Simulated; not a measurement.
SiNi2:
```cif
data_Ni8Si4
_chemical_formula_sum 'Si4 Ni8'
_space_group_name_H-M_alt 'P 1'
_space_group_IT_number 1
_cell_length_a 5.02839
_cell_length_b 3.72865
_cell_length_c 7.07102
_cell_angle_alpha 90.000
_cell_angle_beta 90.000
_cell_angle_gamma 90.000
loop_
_space_group_symop_operation_xyz
  'x, y, z'
loop_
_atom_site_label
_atom_site_type_symbol
_atom_site_fract_x
_atom_site_fract_y
_atom_site_fract_z
_atom_site_occupancy
Si1 Si 0.28668 0.75000 0.61470 1
Si2 Si 0.71332 0.25000 0.38530 1
Si3 Si 0.21332 0.25000 0.11470 1
Si4 Si 0.78668 0.75000 0.88530 1
Ni1 Ni 0.95935 0.75000 0.20366 1
Ni2 Ni 0.04065 0.25000 0.79634 1
Ni3 Ni 0.54065 0.25000 0.70366 1
Ni4 Ni 0.45935 0.75000 0.29634 1
Ni5 Ni 0.83086 0.75000 0.56027 1
Ni6 Ni 0.16914 0.25000 0.43973 1
Ni7 Ni 0.66914 0.25000 0.06027 1
Ni8 Ni 0.33086 0.75000 0.93973 1
```

Relaxed with PBE.

**Question.** Decompose the optical modes at the zone centre into irreducible representations, and say which are infrared and Raman allowed.

**Answer.** Point group mmm: Γ_opt = 6Ag + 3Au + 3B1g + 5B1u + 6B2g + 2B2u + 3B3g + 5B3u. Infrared: B1u, B2u, B3u. Raman: Ag, B1g, B2g, B3g.

**Question.** Assign frequencies (DFPT, plane-wave PAW PBE).

**Answer.** Au 103, Ag 107, B1u 118, B1g 143, Ag 144, B3g 153, B2g 156, Ag 166, B3u 168, B2g 188, B3g 190, Au 191, B1g 193, B3u 196, B3u 209, B2g 209, Ag 219, B2u 224, B1u 226, B1u 251, B2g 262, B3u 268, B1u 271, Ag 295, B2g 305, Au 366, B2u 367, B3u 368, Ag 372, B1u 372, B3g 375, B2g 375, B1g 378 cm⁻¹.

Subscripts of B labels follow the axes of the standard setting.

Space group Pnma. Symmetry was held in the PBE relaxation. The workflow began spin-polarised and lost its moments. As this level gives no gap, phonon frequencies hold no LO–TO term and depend on the k-mesh and smearing (Fermi–Dirac, 0.1 eV here).

Potentials: the later of the program's two PAW sets.
